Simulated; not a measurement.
WGe2P4:
```yaml
crystal:
  lattice:
    - [3.51704, 0.00000, 0.00000]
    - [-1.75852, 3.04585, 0.00000]
    - [0.00000, 0.00000, 45.00000]
  atoms:
    - { symbol: P, position: [0.33333, 0.66667, 0.39429] }
    - { symbol: Ge, position: [0.66667, 0.33333, 0.41810] }
    - { symbol: P, position: [0.66667, 0.33333, 0.46928] }
    - { symbol: W, position: [0.00000, 0.00000, 0.50000] }
    - { symbol: P, position: [0.66667, 0.33333, 0.53072] }
    - { symbol: Ge, position: [0.66667, 0.33333, 0.58190] }
    - { symbol: P, position: [0.33333, 0.66667, 0.60571] }
```
Free-standing layer in the xy plane with vacuum along z and no interaction between images.

Relaxed with r²SCAN+D4.

Q: All from DFT-r²SCAN+D4 with PAW potentials, unless another level is named. Give the hole effective mass with spin–orbit coupling, in the valley at K.

A: 0.095 mₑ.

Q: And the band gap, without spin–orbit coupling?

A: 0.53 eV (direct).

Q: Predict the HSE06 gap on the r²SCAN+D4 cell.

A: 0.73 eV.

Space group P-6m2 (MA2Z4 (prismatic core, outer Z over the empty site)-type). The layer was typed in or built on a layer type; whether it exists free-standing was not checked. Symmetry was held in the r²SCAN+D4 relaxation; whether a distortion lowers the energy is not shown. No spin polarisation was allowed. Scalar-relativistic: spin–orbit coupling is off unless named, which matters more the heavier the elements.

Potentials: the later of the program's two PAW sets.
